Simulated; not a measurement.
**Hf: one structure**

```yaml
crystal:
  lattice:
    - [0.00000, 3.26949, 3.26949]
    - [3.26949, 0.00000, 3.26949]
    - [3.26949, 3.26949, 0.00000]
  atoms:
    - { symbol: Hf, position: [0.50000, 0.50000, 0.50000] }
    - { symbol: Hf, position: [0.75000, 0.75000, 0.75000] }
```

Question: Convert this structure to an XYZ file.

Answer: 
```xyz
2
Lattice="0.0000 3.2695 3.2695 3.2695 0.0000 3.2695 3.2695 3.2695 0.0000" Properties=species:S:1:pos:R:3 pbc="T T T"
Hf     3.2695     3.2695     3.2695
Hf     4.9042     4.9042     4.9042
```

Cell and atoms are relaxed ones (PBE, not spin-polarised, no dispersion term). These elements were put into this structure type; it need not be a real phase. By spglib and pymatgen, symprec 0.01 Å.
